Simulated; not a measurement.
The relaxed structure here is a generated cell of Si2W: the first start was made by placing the elements on the sites of a structure type, and the end was not matched to a known phase here, so it may be hypothetical. Known forms of Si2W include space group No. 139.

A relaxed structure of Si2W. All values below come from PBE (plane waves to 420 eV, PAW, scalar-relativistic).

```
CELL_PARAMETERS angstrom
     -3.00191     3.00191     2.59003
      3.00191    -3.00191     2.59003
      3.00191     3.00191    -2.59003
ATOMIC_POSITIONS crystal
  W  0.75000 0.75000 0.00000
  W  0.25000 0.25000 0.00000
  Si 0.85969 0.64031 0.50000
  Si 0.14031 0.35969 0.50000
  Si 0.64031 0.14031 0.78061
  Si 0.35969 0.85969 0.21939
```

Q: Find the space group and the Wyckoff positions (tolerance 0.01 Å).

A: Space group I4/mcm (No. 140); a = b = 6.0038 Å, c = 5.1801 Å, α = β = γ = 90.00°

| atom | site | symmetry | x | y | z |
|---|---|---|---|---|---|
| W | 4a | 422 | 0.0000 | 0.0000 | 0.2500 |
| Si | 8h | m.2m | 0.3597 | 0.1403 | 0.0000 |

This is the AFLOW prototype A2B_tI12_140_h_a (C16, as in Al2Cu).

Q: Give the shortest distances between elements (the closest pairs, up to four, under 3.6 Å).

A: Si–Si 2.38 Å; W–W 2.59 Å; Si–W 2.66 Å.

| Quantity | Value |
|---|---|
| Volume per atom | 15.56 Å³ |
| Band gap | no gap (metallic) |
| Density of states at the Fermi level | about 0.15 states/eV/atom (0.05 eV Fermi–Dirac broadening, 12×12×12 k-mesh) |

No spin polarisation in the result.

It was reached from a disturbed copy of a P4₂/mnm (No. 136) cell, against which it lies -0.43 eV/atom.
